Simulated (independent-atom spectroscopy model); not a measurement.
## X-ray reflectivity of V / GaN

Calculated: specular X-ray reflectivity by Parratt recursion with Névot-Croce roughness and Henke factors; no beam divergence or background; θ is the grazing angle of incidence, not 2θ. Photon energy 8047.8 eV; layers from the top.

```
layer  density (g/cm³)  thickness (nm)  roughness of its top (nm)
    V             5.97            34.3                       0.36
  GaN             6.15       substrate                       0.11
```

(θ (°), log₁₀ R): (0.080, -0.02), (0.110, -0.03), (0.140, -0.04), (0.170, -0.05), (0.200, -0.06), (0.230, -0.08), (0.260, -0.10), (0.290, -0.14), (0.320, -0.23), (0.350, -0.52), (0.380, -0.90), (0.410, -1.10), (0.440, -1.37), (0.470, -1.49), (0.500, -1.63), (0.530, -1.84), (0.560, -1.93), (0.590, -2.00), (0.620, -2.17), (0.650, -2.29), (0.680, -2.31), (0.710, -2.40), (0.740, -2.56), (0.770, -2.63), (0.800, -2.64), (0.830, -2.73), (0.860, -2.88), (0.890, -2.93), (0.920, -2.92), (0.950, -3.01), (0.980, -3.15), (1.010, -3.19), (1.040, -3.18), (1.070, -3.25), (1.100, -3.39), (1.130, -3.43), (1.160, -3.41), (1.190, -3.47), (1.220, -3.61), (1.250, -3.66)

The reflectivity stays below one half from 0.35° on. Away from its ends the grid shows 1 minimum deeper than 0.02 in log₁₀ R, and log₁₀ R is -3.7 at 1.25°.
